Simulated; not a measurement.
Hf2O3, a known structure type with other elements, at an estimated volume

```
O Hf
1.0
     3.59802    0.00000    0.00000
    -1.79901    3.11597    0.00000
     0.00000    0.00000    5.58161
O Hf
3 2
Direct
  0.33330 0.66670 0.63000
  0.66670 0.33330 0.37000
  0.00000 0.00000 0.00000
  0.33330 0.66670 0.23500
  0.66670 0.33330 0.76500
```

Single point with PBE, no spin polarisation. Cutoff 420 eV, PAW datasets, 8×8×5 Γ-centred k mesh, gaussian filling (width 0.0309 eV).

(1) Which element gives electrons and which takes them?

(2) Is it stable against the elements?

(3) Is there a gap?

(4) What does the stress say?

Origin: a known structure type with other elements, at an estimated volume, so it need not be a known compound. Caveats: many states at the Fermi level without spin polarisation, so a magnetic state may lie lower.

## Answers

(1) Bader charges in e: Hf +2.13, O -1.52 to -1.37. In the mean Hf gives up most and O takes most.

(2) -2.58 eV an atom against the elements' usual phases (free molecules for gases, crystals otherwise, with no correction for O₂ or N₂), so it is bound against them; other compounds may still compete. Relaxing would lower it.

(3) It is a metal, with about 2.9 states/eV a cell as the mean within 0.25 eV of the Fermi level, mostly Hf d (83 %).

(4) The pressure is -11.1 GPa (compression positive), so with the atoms held at these fractions the cell would first shrink; the forces are large, so a full relaxation may end otherwise. The principal stresses -13.7, -13.7, -5.8 GPa differ, so its shape would change too.

The run behind this (5 atoms in its input) took 36 s of wall time on one thread (processor not recorded). The program was a development build.
